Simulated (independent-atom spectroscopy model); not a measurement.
BaSrInSbO₆: photoelectron survey

Material: BaSrInSbO₆, density 6.422 g/cm³ (from a DFT-relaxed cell). Simulated survey. Each area is atoms × Dirac-Hartree-Slater cross section × dipole angular factor (unpolarised light) × TPP-2M mean free path, with flat transmission and tabulated elemental binding energies, so there are no chemical shifts. The TPP-2M gap parameter is set to 0, which shortens the paths if the solid is an insulator. At this photon energy non-dipole terms are ignored and TPP-2M is extrapolated. Listed are full shells bound by more than 14 eV, with kinetic energy above 150 eV and area above 1 % of the strongest (a doublet is listed only if both partners pass the cuts on binding and kinetic energy, and then whole if its stronger partner passes 1 %); Auger lines and the 2s levels of N, O and F are left out, and shallow levels are bands in real solids.

Conditions: photon energy 2984.3 eV, 54.7° between source and analyser.

| binding energy (eV) | assignment | relative intensity |
| --- | --- | --- |
| 14.8 | Ba 5p3/2 | 3.1 |
| 16.9 | In 4d5/2 | 5.4 |
| 17.0 | Ba 5p1/2 | 1.7 |
| 17.7 | In 4d3/2 | 3.9 |
| 20.1 | Sr 4p3/2 | 3.1 |
| 21.6 | Sr 4p1/2 | 1.7 |
| 30.3 | Ba 5s | 1.8 |
| 32.1 | Sb 4d5/2 | 7.8 |
| 33.3 | Sb 4d3/2 | 5.5 |
| 38.9 | Sr 4s | 2.4 |
| 73.5 | In 4p | 18.0 |
| 89.9 | Ba 4d5/2 | 15.9 |
| 92.6 | Ba 4d3/2 | 11.3 |
| 95.6 | Sb 4p | 21.6 |
| 122.9 | In 4s | 6.4 |
| 134.2 | Sr 3d5/2 | 8.4 |
| 136.0 | Sr 3d3/2 | 5.8 |
| 153.2 | Sb 4s | 7.3 |
| 178.6 | Ba 4p3/2 | 20.7 |
| 192.0 | Ba 4p1/2 | 10.9 |
| 253.5 | Ba 4s | 9.7 |
| 270.0 | Sr 3p3/2 | 25.4 |
| 280.3 | Sr 3p1/2 | 13.5 |
| 358.7 | Sr 3s | 14.8 |
| 443.9 | In 3d5/2 | 42.1 |
| 451.4 | In 3d3/2 | 29.5 |
| 528.2 | Sb 3d5/2 | 52.0 |
| 532.0 | O 1s | 64.8 |
| 537.5 | Sb 3d3/2 | 36.5 |
| 665.3 | In 3p3/2 | 57.3 |
| 703.2 | In 3p1/2 | 29.9 |
| 766.4 | Sb 3p3/2 | 62.9 |
| 780.5 | Ba 3d5/2 | 81.3 |
| 795.7 | Ba 3d3/2 | 57.1 |
| 812.7 | Sb 3p1/2 | 32.6 |
| 827.2 | In 3s | 24.3 |
| 940.0 | Sb 3s | 25.4 |
| 1063.0 | Ba 3p3/2 | 74.5 |
| 1137.0 | Ba 3p1/2 | 37.3 |
| 1293.0 | Ba 3s | 26.7 |
| 1940.0 | Sr 2p3/2 | 100.0 |
| 2007.0 | Sr 2p1/2 | 50.7 |
| 2216.0 | Sr 2s | 29.8 |
